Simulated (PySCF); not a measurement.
What different calculations give for CH3F2MoNS (SMILES C[N]=[Mo]([F])([F])=[S])

```csv
quantity,value,level,conditions
dipole moment,3.03 D,"CAM-B3LYP/def2-TZVP, PySCF",[1]
dipole moment,2.87 D,"PBE/def2-TZVP, PySCF",[1]
highest occupied level,-8.92 eV,"CAM-B3LYP/def2-TZVP, PySCF",[1]
highest occupied level,-6.49 eV,"PBE/def2-TZVP, PySCF",[1]
mean static polarisability,79.7 bohr³,"CAM-B3LYP/def2-TZVP, PySCF",[1]
mean static polarisability,82.7 bohr³,"PBE/def2-TZVP, PySCF",[1]
orbital gap,7.01 eV,"CAM-B3LYP/def2-TZVP, PySCF",[1]
orbital gap,2.92 eV,"PBE/def2-TZVP, PySCF",[1]
```

[1] gas phase, geometry PBE-D3(BJ)/def2-SVP.

Read each number with its level of theory.
